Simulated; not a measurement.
ZnIn₂O₄ in space group I-4 (No. 82; In on 2b, In on 2d, Zn on 2a, O on 8g) under volume change, DFT-PBEsol with PAW potentials, shape and atoms relaxed at each volume.

| V (Å³/atom) | E − E(relaxed) (meV/atom) | P (GPa) | gap on the k-mesh (eV) |
|---|---|---|---|
| 14.375 | 27.5 | 6.43 | 0.76 |
| 14.849 | 12.0 | 4.14 | 0.80 |
| 15.323 | 2.9 | 2.01 | 0.82 |
| 15.797 | 0.0 | 0.00 | 0.83 |
| 16.271 | 2.9 | -1.92 | 0.81 |
| 16.745 | 11.2 | -3.72 | 0.79 |
| 17.219 | 24.7 | -5.41 | 0.75 |

**Question.** What does a third-order Birch–Murnaghan fit give for V₀, B₀ and B′?

**Answer.** V₀ = 15.79 Å³/atom, B₀ = 65.9 GPa, B′ = 1.0.

The cell is a constructed one: a structure type filled with these elements; neither database checked (COD, Materials Project) lists it. Whether it is the stable phase at ambient conditions was not checked. Symmetry was held in the PBEsol relaxation; of distortions, only those at the zone centre were tested. Spin–orbit coupling is left out wherever it is not named.

Potentials: the earlier of the program's two PAW sets. The files were generated under PBE; for other functionals the program regenerates the frozen cores, and for LDA and PBEsol the local potential too.
